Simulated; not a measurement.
Input:

Input:
```yaml
crystal:
  lattice:
    - [4.7892235655, 0.0, 0.0]
    - [0.0, 4.7892235655, 0.0]
    - [0.0, 0.0, 4.7892235655]
  atoms:
    - { symbol: Pb, position: [0.0, 0.0, 0.0] }
    - { symbol: O, position: [0.5, 0.5, 0.5] }
    - { symbol: Yb, position: [0.0, 0.5, 0.5] }
    - { symbol: Yb, position: [0.5, 0.0, 0.5] }
    - { symbol: Yb, position: [0.5, 0.5, 0.0] }
kpoints:
  mp_grid: { grid: [9, 9, 9] }
hamiltonian:
  xc: r2scan
  pseudopotentials: { kind: paw }
scf:
  occupations: { method: gaussian, width: 0.05 }
checkpoint: { read: metal.run }
output: { bader: true, populations: true }
```

Output (shortened):

```
Yb: projections on atomic orbitals take those of the free atom [Kr 4d10] 4f14 5s2 5p6 5d0 6s2, of charge +0.00 (hamiltonian.pseudopotentials.projection_atoms) …
Pseudopotential: Pb, paw, valence charge 14
Pseudopotential: O, paw, valence charge 6
Pseudopotential: Yb, paw, valence charge 24
Functional definition: r2SCAN
Crystal: 5 atoms, lattice volume = 109.849 Å³
Basis set: ecut = 500 eV, 2801 PW (Γ), exchange–correlation on 144×144×144 points (64 copies of the dense FFT grid, shifted against one another)
Bands: 56, of which v1, the nominal top of the filled ones, is band 46 counted from 1 (45 counted from 0)
Symmetry: 48 space group operations
Space group: Pm-3m (ITA 221), of the structure as read, at distance tolerance 4.8e-5 Å
k-points: 35 of 729
Stability of the state it starts from, as read at its close in the unpolarized treatment …
iter 1 solved again at ethr=5.92e-8 eV; its pass at ethr=3.10e-3 eV (dr2=5.44e-5 eV) is discarded
SCF iter   1: F=—  HF=-53912.898054 eV  |F-HF|=—  |Δ(HF+E_count)|=         —  Δρ=1.26e-6  dr2=1.18e-9  dr2_τ=1.44e-10  ethr=5.92e-8  ⟨swp⟩=4.9  Hψ=15828  notcnv=0
preconditioner: auto → Kerker (q_TF=auto, 2.649 Å⁻¹)
SCF iter   2: F=-53912.898054 eV  HF=-53912.898054 eV  |F-HF|=6.53e-8  |Δ(HF+E_count)|=   1.30e-7  Δρ=6.16e-6  dr2=3.18e-8  dr2_τ=3.08e-10  ethr=1.28e-12  ⟨swp⟩=9.7  Hψ=11491  notcnv=0
SCF 1 converged in 2 iterations: F = -53912.898054 eV  dr2 = 3.18e-8
SCF converged after 2 iterations
Free energy (F): -53912.898054 eV
Harris-Foulkes:  -53912.898054 eV  (|F-HF|=6.53e-8)
Internal energy: -53912.896787 eV  (E = F + TS)
E sigma→0 (E₀):  -53912.897421 eV
Entropy (-TS):   -0.001267 eV (-0.253 meV/atom)
Fermi energy:    14.761601 eV
--- Per-component energies (eV) ---
  E_band       = 298.135428
  E_kinetic    = 1545.477783
  E_local      = -18751.337318  (includes V_loc(G=0)·N_el)
  E_nonlocal   = 2034.490534
  E_hartree    = 8194.197417
  E_xc         = -767.488889
  E_vxc        = -943.665278  (∫ρ·V_xc dr)
  E_paw        = -32692.379905  (= ΣΔE_a)
  E_vpaw       = -35.128729  (= ΣTr[D̂ρ^β])
  E_aug_tail   = 0.001079  (compensation charges beyond the density's cutoff)
  E_vtau       = 59.933939  (kinetic-family band-sum trace: ∫τ·v_τ [+ j·A + Jᵃ·Aᵃ] dr)
  E_ewald      = -13479.338669
  E_core_change = 3.481180  (= ΣΔE_core)
  E_smearing   = -0.001267  (= −TS)
  E_closure    = 0.000000  (closes the sum)
  Σ components = -53912.898054   (vs F -53912.898054, Δ=0.00e0)
  [band-id]    e_kinetic+e_local+e_nonlocal+2·e_hartree+e_vxc+e_vpaw+e_augmentation_tail+e_vtau = 298.166845   (vs E_band 298.135428, Δ=3.14e-2)
--- Band table (eV; the first three rows and the last of 35) ---
  k-point 0: bands = ["-38.4013", "-38.3408", "-38.3408", "-10.5251", "-10.5251", "-10.5251", "-10.1633", "-10.1633", "-10.1633", "-9.9712", "-9.9712", "-9.9712", "-6.3643", "-2.3436", "-2.3436", "-2.3436", "-2.3336", "-2.3336", "4.8838", "9.6068", "9.6068", …
  k-point 1: bands = ["-38.3997", "-38.3424", "-38.3408", "-10.5243", "-10.5158", "-10.5158", "-10.1667", "-10.1667", "-10.1651", "-10.0090", "-9.9781", "-9.9781", "-6.2982", "-2.3435", "-2.3417", "-2.3417", "-2.3319", "-2.3310", "4.9504", "9.4520", "9.5920", …
  k-point 2: bands = ["-38.3951", "-38.3469", "-38.3408", "-10.5200", "-10.4899", "-10.4899", "-10.1775", "-10.1775", "-10.1697", "-10.1025", "-9.9956", "-9.9956", "-6.1338", "-2.3432", "-2.3370", "-2.3370", "-2.3276", "-2.3244", "5.1315", "9.0827", "9.5551", …
  k-point 34: bands = ["-38.3617", "-38.3599", "-38.3599", "-11.2803", "-10.4530", "-10.4502", "-10.4502", "-9.9973", "-9.9973", "-9.9933", "-9.9518", "-9.9518", "-5.0402", "-2.3493", "-2.3493", "-2.3493", "-2.3017", "-2.3017", "5.7994", "8.0434", "8.0539", …
--- Löwdin populations: 5 sites ---
  site symbol       q [e]
     0     Pb     14.0086
     1      O      6.5396
     2     Yb     23.7793
     3     Yb     23.7793
     4     Yb     23.7793
  spilling = 0.001236 (of n_electrons = 92.000000)
--- Bader charges: 5 sites ---
  site symbol  charge [e]  shift [e]
     0     Pb     -2.2119     0.0000
     1      O     -1.5189     0.0002
     2     Yb      1.2436     0.0001
     3     Yb      1.2436     0.0001
     4     Yb      1.2436     0.0001
  shift: an alarm, by how much a part of what the PAW files miss would move the charge. Where it is large, compare
  with a run on PAW files of another source; a small one proves nothing
  estimated error of the sums over rays = 6.9e-4 e
```

Cost: around 100 core-seconds (rough) on shared cores.

The workflow started from an entry of the Crystallography Open Database (COD). Its standing as an ambient phase is unchecked. The cell was relaxed with r²SCAN under the symmetry of its start; whether a distortion lowers the energy is not shown. The run is not spin-polarised. The 4f shell is in the valence. No Hubbard U is applied. Without spin polarisation and U, an open-shell compound can come out a false metal. Spin–orbit coupling is left out wherever it is not named.

Potentials: the later of the program's two PAW sets.

The program is a plane-wave DFT code.
